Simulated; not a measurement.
Si₂Mo:
```yaml
crystal:
  lattice:
    - [-1.58718, 1.58718, 3.88898]
    - [1.58718, -1.58718, 3.88898]
    - [1.58718, 1.58718, -3.88898]
  atoms:
    - { symbol: Si, position: [0.66478, 0.66478, 0.00000] }
    - { symbol: Si, position: [0.33522, 0.33522, 0.00000] }
    - { symbol: Mo, position: [0.00000, 0.00000, 0.00000] }
```

Relaxed with LDA. Special points in fractions of this cell's reciprocal vectors: Γ (0.000, 0.000, 0.000); X (0.000, 0.000, 0.500); P (0.250, 0.250, 0.250); N (0.000, 0.500, 0.000); M (0.500, 0.500, -0.500); S (0.292, 0.708, -0.292); S0 (-0.292, 0.292, 0.292); R (-0.083, 0.083, 0.500); G (0.500, 0.500, -0.083).

### Question
List the band energies nearest the Fermi level at these points for DFT-LDA with PAW potentials.

### Answer
In eV from the Fermi level; about four levels below and three above (degenerate sets whole), none deeper than 8.9 eV; points with the same levels are listed once.

```csv
k,below,above
Γ,-3.38 -3.21 -2.68 -2.68,0.38 3.20 3.28
X,-5.18 -4.51 -3.15 -1.18,2.36 2.81 3.23
P,-6.21 -2.72 -2.10 -2.10,0.33 2.36 4.11 4.11
N,-4.52 -2.67 -2.65 -0.53,2.31 3.15 4.22
M,-0.60 -0.60 -0.45 -0.45,0.52 4.80 5.30
S,-2.89 -2.56 -2.32 -0.43,1.55 3.04 3.72
R,-4.51 -3.83 -3.02 -1.79,1.80 2.10 2.68
```

Space group I4/mmm (MoSi2 or CaC2 type). Symmetry was held in the LDA relaxation. The run is not spin-polarised. Spin–orbit coupling is left out wherever it is not named.

Potentials: the earlier of the program's two PAW sets. The files were generated under PBE; for other functionals the program regenerates the frozen cores, and for LDA and PBEsol the local potential too.
